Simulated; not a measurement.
Polymorphs of C, each relaxed with LDA in a plane-wave PAW code:

A: diamond (Fd-3m), a = 3.532 Å, b = 3.532 Å, c = 3.532 Å, α = 90.00°, β = 90.00°, γ = 90.00°

B: I4/mmm, a = b = 4.3287 Å, c = 2.4837 Å, α = β = γ = 90.00°

C: P6/mmm, a = b = 2.445 Å, c = 3.614 Å, α = β = 90.00°, γ = 120.00°

D: Fmmm, a = 2.4451 Å, b = 4.2339 Å, c = 6.7337 Å, α = 90.00°, β = 90.00°, γ = 90.00°

Problem. Order them by energy per atom at 0 K (lowest first) at the level LDA.

Solution. A (+0 meV/atom), D (+11 meV/atom), C (+19 meV/atom), B (+220 meV/atom)

Problem. Give each one's gap.

Solution. A 4.17 eV; B 2.26 eV; C no gap; D no gap.

Built on a structure type that need not be the filed one of that space group: B. None of the four is carbon's stable ambient phase, AB-stacked graphite: A is metastable there, and C (AA-stacked) and D are graphite in other stackings. Weakly bound layers, chains or molecules computed without a dispersion correction, so cells and soft constants are ill determined: C; D. All cells were relaxed under the symmetry of their starts (and spin orders); stability against distortions was not tested throughout.

Energies hold the estimated change up to a 700 eV cutoff; steps of a few meV lie near the error of the meshes.

Potentials: the later of the program's two PAW sets.
